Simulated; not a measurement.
Question: LaGa$_{2}$ in space group P6/mmm (No. 191; La on 1a, Ga on 2d) is relaxed with the unnamed program at the PBE level (PAW). What lattice parameters of the conventional cell result?

Answer: a = 4.332 Å, c = 4.460 Å.

The measured cell (COD 8101139; 293 K, pressure taken as ambient) has 23.72 Å³ per atom; the computed volume differs by 1.9 %, which includes thermal expansion and zero-point motion.

The workflow started from an entry of the Crystallography Open Database (COD, 293 K). Its standing as an ambient phase is unchecked. The PBE relaxation kept the symmetry of its start; whether a distortion lowers the energy is not shown. Axis ratios of metals converge slowly with the k-mesh, so a and c are less sure than the volume. Spin–orbit coupling is left out wherever it is not named.

Potentials: the later of the program's two PAW sets.
